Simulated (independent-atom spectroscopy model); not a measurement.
**X-ray reflectivity of Nb / SnO₂ / SrTiO₃ / SiC**

Calculated: specular X-ray reflectivity by Parratt recursion with Névot-Croce roughness and Henke factors; no beam divergence or background; θ is the grazing angle of incidence, not 2θ. Photon energy 8047.8 eV; layers from the top.

```
 layer  density (g/cm³)  thickness (nm)  roughness of its top (nm)
    Nb             8.34            2.25                       0.69
  SnO₂             5.93            46.7                       0.43
SrTiO₃             5.03            9.95                       0.46
   SiC             3.21       substrate                       0.54
```

(θ (°), log₁₀ R): (0.070, -0.01), (0.090, -0.02), (0.110, -0.02), (0.130, -0.02), (0.150, -0.03), (0.170, -0.03), (0.190, -0.04), (0.210, -0.05), (0.230, -0.06), (0.250, -0.07), (0.270, -0.08), (0.290, -0.10), (0.310, -0.15), (0.330, -0.28), (0.350, -0.52), (0.370, -0.72), (0.390, -0.90), (0.410, -0.97), (0.430, -1.16), (0.450, -1.23), (0.470, -1.24), (0.490, -1.50), (0.510, -1.46), (0.530, -1.46), (0.550, -1.72), (0.570, -1.71), (0.590, -1.66), (0.610, -1.86), (0.630, -1.94), (0.650, -1.88), (0.670, -1.99), (0.690, -2.10), (0.710, -2.08), (0.730, -2.16), (0.750, -2.26), (0.770, -2.22), (0.790, -2.29), (0.810, -2.47), (0.830, -2.41), (0.850, -2.36), (0.870, -2.55), (0.890, -2.70), (0.910, -2.54), (0.930, -2.56), (0.950, -2.81), (0.970, -2.86), (0.990, -2.72), (1.010, -2.81), (1.030, -3.03), (1.050, -3.00)

The reflectivity stays below one half from 0.35° on. Away from its ends the grid shows 9 minima deeper than 0.02 in log₁₀ R, and log₁₀ R is -3.0 at 1.05°. Above the critical angle this step would barely resolve the fastest fringes.
